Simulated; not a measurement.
# ThSb in the antiNiAs structure

Computed with an electronic-structure code (plane waves, PAW, 420 eV cutoff): PBEsol, scalar-relativistic, no spin polarisation, 8×8×4 k-mesh, Gaussian smearing of 0.05 eV; PAW files: the program's generated set soft_2.

```cif
data_structure
_symmetry_space_group_name_H-M 'P 1'
_symmetry_Int_Tables_number 1
_cell_length_a 4.2916
_cell_length_b 4.2916
_cell_length_c 7.7727
_cell_angle_alpha 90.000
_cell_angle_beta 90.000
_cell_angle_gamma 120.000
_cell_volume 123.98
loop_
_atom_site_label
_atom_site_type_symbol
_atom_site_fract_x
_atom_site_fract_y
_atom_site_fract_z
_atom_site_occupancy
Th1 Th 0.33333 0.66667 0.25000 1
Th2 Th 0.66667 0.33333 0.75000 1
Sb1 Sb 0.00000 0.00000 0.00000 1
Sb2 Sb 0.00000 0.00000 0.50000 1
```

This is a trial structure; measured cells of the compound in the Crystallography Open Database are in space group Fm-3m (rock salt).

The cell above was scaled in volume, and shape and atoms were relaxed at each volume within its symmetry. Energies are counted from the cell above.

The cell is relaxed to zero pressure at this level.

| V (Å³/atom) | ΔE (meV/atom) | P from the stress (GPa) |
| --- | --- | --- |
| 29.754 | 13.04 | 3.58 |
| 30.374 | 2.99 | 1.66 |
| 30.994 | 0.00 | -0.09 |
| 31.614 | 3.44 | -1.66 |
| 32.234 | 12.71 | -3.09 |

Do the energies and the pressures agree? Compare −ΔE/ΔV between neighbouring points (1 meV/Å³ = 0.1602 GPa) with the mean of their pressures.

| interval (Å³/atom) | −ΔE/ΔV (GPa) | mean P (GPa) |
| --- | --- | --- |
| 29.75 to 30.37 | 2.6 | 2.6 |
| 30.37 to 30.99 | 0.8 | 0.8 |
| 30.99 to 31.61 | -0.9 | -0.9 |
| 31.61 to 32.23 | -2.4 | -2.4 |
They differ by 0.02 GPa at most.

What do the two routes give for V0, B0 and B0′?

A third-order Birch–Murnaghan fit of the energies: V0 = 30.96 Å³/atom, B0 = 83 GPa, B0′ = 3.8. A polynomial of P in ln V, with B = −dP/d ln V at P = 0: V0 = 30.96 Å³/atom, B0 = 83 GPa, B0′ = 4.0.

B0·V0 = 83.2 GPa × 30.96 Å³ = 16.08 eV/atom sets the scale: near the minimum ΔE ≈ ½ B0 V0 x², with x = V/V0 − 1, and a pressure of 0.8 GPa squeezes the volume by about 1 %. At the ends of the curve: x = −3.9 % predicts 12.2 meV/atom and the run gives 13.0; x = +4.1 % predicts 13.6 meV/atom and the run gives 12.7. Compression costs more and expansion less than the parabola says, since the crystal stiffens as it shrinks; B0′ measures that.

No spin–orbit coupling, a notable omission for heavy elements. The run is a metal.

Wall-clock times with 4 atoms in the input, where recorded: PBEsol fixed-volume relaxation (4 runs), 3.7 to 4.7 s each; PBEsol single point, 4.8 s. They ran on 4 threads (processor not recorded). Each time covers all that its run computed. The program was a development build.
